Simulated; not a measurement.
B₂Ir:
```yaml
crystal:
  lattice:
    - [3.06133, 0.00000, 0.00000]
    - [-1.53066, 2.65119, 0.00000]
    - [0.00000, 0.00000, 7.02068]
  atoms:
    - { symbol: Ir, position: [0.66667, 0.33333, 0.75000] }
    - { symbol: Ir, position: [0.33333, 0.66667, 0.25000] }
    - { symbol: B, position: [0.66667, 0.33333, 0.44035] }
    - { symbol: B, position: [0.33333, 0.66667, 0.55965] }
    - { symbol: B, position: [0.33333, 0.66667, 0.94035] }
    - { symbol: B, position: [0.66667, 0.33333, 0.05965] }
```

Relaxed with r²SCAN.

Problem. Give the Bader charges and basin volumes of the independent atoms, DFT-r²SCAN with PAW potentials.

Solution. 

| atom | Bader charge (e) | Bader volume (Å³) |
|---|---|---|
| Ir1 | -0.32 | 15.1 |
| B3 | +0.16 | 6.7 |

Space group P6_3/mmc. The start of the workflow was typed in or built on a structure type; neither database checked (COD, Materials Project) lists it. Whether it is the stable phase at ambient conditions was not checked. The cell was relaxed with r²SCAN under the symmetry of its start; whether a distortion lowers the energy is not shown. No spin polarisation was allowed. Spin–orbit coupling is left out wherever it is not named.

Potentials: the earlier of the program's two PAW sets. The files were generated under PBE; for other functionals the program regenerates the frozen cores, and for LDA and PBEsol the local potential too.
